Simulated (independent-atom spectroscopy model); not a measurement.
**X-ray reflectivity of Rh / SrTiO₃**

Simulated: specular X-ray reflectivity by Parratt recursion with Névot-Croce roughness and Henke factors; no beam divergence or background; θ is the grazing angle of incidence, not 2θ. Photon energy 8047.8 eV; layers from the top.

| layer | density (g/cm³) | thickness (nm) | roughness of its top (nm) |
| --- | --- | --- | --- |
| Rh | 11.05 | 3.39 | 0.3 |
| SrTiO₃ | 5.12 | substrate | 0.96 |

```tsv
θ (°)	log₁₀ R
0.1	-0.02
0.15	-0.03
0.2	-0.04
0.25	-0.06
0.3	-0.10
0.35	-0.40
0.4	-0.60
0.45	-0.76
0.5	-0.92
0.55	-1.07
0.6	-1.22
0.65	-1.36
0.7	-1.51
0.75	-1.66
0.8	-1.82
0.85	-1.97
0.9	-2.13
0.95	-2.29
1	-2.45
1.05	-2.60
1.1	-2.75
1.15	-2.89
1.2	-3.02
1.25	-3.13
1.3	-3.23
1.35	-3.30
1.4	-3.37
1.45	-3.43
1.5	-3.48
1.55	-3.53
1.6	-3.58
1.65	-3.64
1.7	-3.69
1.75	-3.75
1.8	-3.81
1.85	-3.87
1.9	-3.93
1.95	-3.99
2	-4.05
2.05	-4.12
2.1	-4.18
2.15	-4.24
2.2	-4.30
2.25	-4.36
2.3	-4.42
2.35	-4.48
2.4	-4.54
2.45	-4.59
2.5	-4.65
2.55	-4.70
```

The reflectivity stays below one half from 0.35° on. Away from its ends the grid shows no minima deeper than 0.02 in log₁₀ R, and log₁₀ R is -4.7 at 2.55°.
